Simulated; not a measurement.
## Polymorphs and borrowed structures of Sr₂H₃I

Sr₂H₃I was placed in 7 structures, taken from a database of computed structures, borrowed from other compounds or built from prototypes, and relaxed with PBEsol and then r2SCAN+rVV10, symmetry kept. Energies are static, from a final single point; gaps are the least over its mesh and special points. Computed values for non-magnetic cells; some structures come from databases, others from prototypes and may be hypothetical.

```csv
start,ends in,volume (Å³/atom),"energy, r2SCAN+rVV10 (meV/atom)","gap, r2SCAN+rVV10 (eV)",shaken (PBEsol)
Sc2Ga3Cu type (No. 25),Pmm2,21.22,481,0.26,falls 376 meV
Eu2Si3Au type (No. 187),P-6m2,20.48,780,0.22,falls 667 meV
Mg2Ni3P type (No. 166),R-3m,30.83,494,1.90,falls 467 meV
Y2Ga3Cu type (No. 156),P3m1,27.50,297,2.16,falls 241 meV
Hg2I3Br type (No. 8),P-3m1,19.49,0,2.64,returns (6 atoms)
database cell P-3m1 (6 atoms),P-3m1,19.50,0,2.63,returns (6 atoms)
Sm2Ga3Cu type (No. 156),P3m1,27.52,297,2.16,falls 241 meV
```
Energies count from the lowest cell; the last column tells what a randomly displaced small cell does when relaxed without symmetry, which tests only the distortions that fit it.

Of the symmetric cells the lowest is the one started from database cell P-3m1 (6 atoms), which ends in P-3m1 (No. 164), 297 meV an atom below the next (Y2Ga3Cu type (No. 156)). With PBEsol some shaken cells land within 15 meV an atom of the lowest symmetric one. Other structures, not tried here, could lie lower.

The start from Hg2I3Br type (No. 8) relaxes into the same structure as database cell P-3m1 (6 atoms). The start from Sm2Ga3Cu type (No. 156) relaxes into the same structure as Y2Ga3Cu type (No. 156). The falls are PBEsol's, in meV an atom on the shaken cell's own mesh; a cell that falls isn't a minimum, and its place in the table may change once it distorts.

The cells in order of energy (the first three):
- database cell P-3m1 (6 atoms): P-3m1, 19.50 Å³ an atom. Around Sr lie 7 H at 2.45–2.79 Å and 3 I at 3.44 Å; around H lie 6 Sr at 2.79 Å; around H lie 4 Sr at 2.45–2.47 Å and 3 I at 3.64 Å; around I lie 6 Sr at 3.44 Å and 6 H at 3.64 Å.
- Y2Ga3Cu type (No. 156): P3m1, 27.50 Å³ an atom. Sr is surrounded by 6 H at 2.45–2.60 Å; Sr is surrounded by 3 H at 2.47 Å and 3 I at 3.23 Å; H is surrounded by 3 Sr at 2.47 Å; H is surrounded by 3 Sr at 2.60 Å; H is surrounded by 3 Sr at 2.45 Å and 1 I at 3.37 Å; I is surrounded by 3 Sr at 3.23 Å and 1 H at 3.37 Å.
- Sc2Ga3Cu type (No. 25): Pmm2, 21.22 Å³ an atom. Sr is surrounded by 4 H at 2.59 Å and 2 I at 3.35 Å; Sr is surrounded by 6 H at 2.59–2.63 Å and 4 I at 3.69 Å; H is surrounded by 2 Sr at 2.63 Å; H is surrounded by 4 Sr at 2.59 Å; H is surrounded by 4 Sr at 2.59 Å and 1 I at 2.91 Å; I is surrounded by 1 H at 2.91 Å and 6 Sr at 3.35–3.69 Å.

The lowest symmetric cell:
```xyz
6
Lattice="4.2143 0.0000 0.0000 -2.1072 3.6497 0.0000 0.0000 0.0000 7.6051" Properties=species:S:1:pos:R:3 pbc="T T T"
Sr    2.1072    1.2166    5.1677
Sr    0.0000    2.4331    2.4375
H     0.0000    0.0000    3.8026
H     2.1072    1.2166    2.7021
H     0.0000    2.4331    4.9030
I     0.0000    0.0000    0.0000
```

Spin-orbit coupling is left out, which matters wherever the heavy atoms make up the band edges.

Wall-clock times with 6 atoms in the input: r2SCAN+rVV10 single point (7 runs), 20 to 52 s each; PBEsol relaxation (14 runs), 12 s to 5.5 min each; r2SCAN+rVV10 relaxation (7 runs), 33 s to 6.2 min each. They ran on 2 threads of various Arm Neoverse and Intel Xeon processors. Launch command: `dft run input.yaml --threads 2 --pin off --max-ram 2211MiB --backend cpu --events-out ev --progress --plain --runs-dir out`. The times give a sense of scale, and aren't a controlled comparison. The hosts were shared, so the times are rough. The program was a development build.
